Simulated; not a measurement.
**Kick test of a cell of MnI2**

The cell was found from a structure generator's guess, not taken from experiment.

Computed with DFT PBE, scalar-relativistic, plane waves, PAW. Plane waves to 420 eV, a k mesh through Γ of 8×8×4 on the computed 3-atom cell and Gaussian smearing (0.02 eV); collinear spin from starting moments 4.9 0.1 0.1 μB.

The cell below (3 atoms, space group P-1 (No. 2)) is relaxed within its symmetry.

```cif
data_structure
_symmetry_space_group_name_H-M 'P 1'
_symmetry_Int_Tables_number 1
_cell_length_a 4.1592
_cell_length_b 4.1592
_cell_length_c 12.5972
_cell_angle_alpha 84.648
_cell_angle_beta 82.495
_cell_angle_gamma 60.000
_cell_volume 187.00
loop_
_atom_site_label
_atom_site_type_symbol
_atom_site_fract_x
_atom_site_fract_y
_atom_site_fract_z
_atom_site_occupancy
Mn1 Mn 0.50000 0.50000 0.50000 1
I1 I 0.12179 0.15172 0.63233 1
I2 I 0.87821 0.84828 0.36767 1
```

For the test a repeat of it with 6 atoms (edges 4.16, 7.20, 12.60 Å) was strained at random (σ = 1.5 % a component), the atoms were moved at random (σ = 0.15 Å), and all was relaxed again on a coarse 4×2×1 mesh (in the run’s order of axes) with 0.10 eV smearing, with no symmetry imposed.

Weakly bound directions are ill-defined at this level, which has no dispersion term. Spin–orbit coupling, which can matter for I, is left out. No Hubbard U is applied to the 3d shell of Mn. The magnetic state reached may not be the lowest.

Question: What happens?

Answer: It returns, within 1 meV/atom of the unmoved cell on that mesh and with the same symmetry when read at 0.1 Å. No instability shows in this cell; modes of other wave vectors, which need another repeat, aren't tested.

Wall time of the runs, where recorded: PBE single point (6 atoms), 28 s; PBE cell relaxation (2 runs, 3 to 6 atoms), 2 to 6.8 min each. They ran on one thread of Arm Neoverse V2. Launch command: `dft run input.yaml --threads 1 --pin off --max-ram 2560MiB --backend cpu --events-out ev --progress --plain --runs-dir out`. Each time covers all that its run computed. The hosts were shared with other jobs. The program was a development build.
